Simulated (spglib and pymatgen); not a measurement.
Hg3(SF)2 in I2₁3

Space group I2₁3 (No. 199); a = 8.191 Å, b = 8.191 Å, c = 8.191 Å, α = 90.00°, β = 90.00°, γ = 90.00°

```csv
atom,site,symmetry,x,y,z
Hg,12b,2..,0.0000,0.2500,0.3290
S,8a,.3.,0.2890,0.2890,0.2890
F,8a,.3.,0.0319,0.0319,0.0319
```

All Hg atoms are moved by 0.15 Å along [100], the rest is kept.

Question: What space group results, and how do the sites split?

Answer: Monoclinic, point group 2 (order 2, from 12), Pearson symbol mS28. Geometry alone; nothing is said of energy. Sites in one of the equivalent settings:

Space group C2 (No. 5); a = 11.5835 Å, b = 8.1908 Å, c = 8.1908 Å, α = 90.00°, β = 135.00°, γ = 90.00°

| atom | site | symmetry | x | y | z |
|---|---|---|---|---|---|
| Hg | 4c | 1 | 0.2500 | 0.4817 | 0.6710 |
| Hg | 2b | 2 | 0.5000 | 0.3107 | 0.5000 |
| Hg | 2a | 2 | 0.0000 | 0.6526 | 0.0000 |
| Hg | 4c | 1 | 0.3290 | 0.7317 | 0.0790 |
| S | 4c | 1 | 0.2110 | 0.2890 | 0.2500 |
| S | 4c | 1 | 0.2110 | 0.2110 | 0.6719 |
| F | 4c | 1 | 0.4681 | 0.0319 | 0.2500 |
| F | 4c | 1 | 0.4681 | 0.4681 | 0.1862 |

Coordinates from mp-7580 of the Materials Project (computed, not measured). Analysis: spglib and pymatgen, 0.01 Å.
